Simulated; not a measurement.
CaSi$_{2}$:
```cif
data_Ca2Si4
_chemical_formula_sum 'Ca2 Si4'
_space_group_name_H-M_alt 'P 1'
_space_group_IT_number 1
_cell_length_a 10.04610
_cell_length_b 10.04610
_cell_length_c 10.04610
_cell_angle_alpha 21.926
_cell_angle_beta 21.926
_cell_angle_gamma 21.926
loop_
_space_group_symop_operation_xyz
  'x, y, z'
loop_
_atom_site_label
_atom_site_type_symbol
_atom_site_fract_x
_atom_site_fract_y
_atom_site_fract_z
_atom_site_occupancy
Ca1 Ca 0.92044 0.92044 0.92044 1
Ca2 Ca 0.07956 0.07956 0.07956 1
Si1 Si 0.65301 0.65301 0.65301 1
Si2 Si 0.34699 0.34699 0.34699 1
Si3 Si 0.18306 0.18306 0.18306 1
Si4 Si 0.81694 0.81694 0.81694 1
```

Relaxed with LDA.

Task: Decompose the optical modes at the zone centre into irreducible representations, and say which are infrared and Raman allowed.

Result: Point group -3m: Γ_opt = 3A1g + 2A2u + 3Eg + 2Eu. Infrared: A2u, Eu. Raman: A1g, Eg.

Task: Assign frequencies (DFPT, plane-wave PAW LDA).

Result: Eu 124, Eg 145, A2u 179, Eu 196, A1g 200, A2u 262, A1g 311, A1g 370, Eg 414, Eg 460 cm⁻¹.

Space group R-3m. The first step of the workflow began from a Materials Project structure, measured or hypothetical; the Crystallography Open Database copy checked does not list it. COD files the formula under space group No. 164, so this cell is another polymorph or a model. Its standing as an ambient phase is unchecked. The LDA relaxation kept the symmetry of its start; of distortions, only those at the zone centre were tested. As this level gives no gap, phonon frequencies hold no LO–TO term and depend on the k-mesh and smearing (Fermi–Dirac, 0.1 eV here).

Potentials: the later of the program's two PAW sets.
